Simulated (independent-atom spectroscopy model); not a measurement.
# Ti₄P₃: photoelectron survey

Material: Ti₄P₃, density 4.608 g/cm³ (from a cell in the Crystallography Open Database). Peak areas are calculated for a homogeneous solid (computed cross sections, dipole angular factors, TPP-2M paths, tabulated binding energies of the elements, no chemical shifts). The TPP-2M gap parameter is set to 0, which shortens the paths if the solid is an insulator. The tabulated P 2p energy lies about 5 eV above that of elemental phosphorus, near the values of phosphates. Listed are full shells bound by more than 14 eV, with kinetic energy above 150 eV and area above 1 % of the strongest (a doublet is listed only if both partners pass the cuts on binding and kinetic energy, and then whole if its stronger partner passes 1 %); Auger lines and the 2s levels of N, O and F are left out, and shallow levels are bands in real solids.

Input settings:

```yaml
task: "xps"
elements: ["Ti", "P"]
counts: [4, 3]
density: 4.608   # g/cm^3
photon_energy: 1486.7   # eV
source_analyser_angle: 54.7   # deg
valence_electrons: 31
tpp_gap_parameter: 0.0   # eV
```

Conditions: photon energy 1486.7 eV, 54.7° between source and analyser.

Peaks as binding energy (eV) (assignment, relative intensity): 16.2 (P 3s, 2.1), 32.6 (Ti 3p, 20.6), 58.7 (Ti 3s, 11.9), 135.3 (P 2p3/2, 14.3), 136.2 (P 2p1/2, 7.3), 189.3 (P 2s, 20.8), 453.8 (Ti 2p3/2, 100.0), 460.2 (Ti 2p1/2, 51.4), 560.9 (Ti 2s, 59.2).

**Question.** How do the shares of the listed intensity compare with the atomic fractions?

**Answer.** Ti: 84.5 % of the intensity, 57.1 % of the atoms; P: 15.5 % of the intensity, 42.9 % of the atoms. Subshell cross sections and mean free paths differ from peak to peak.
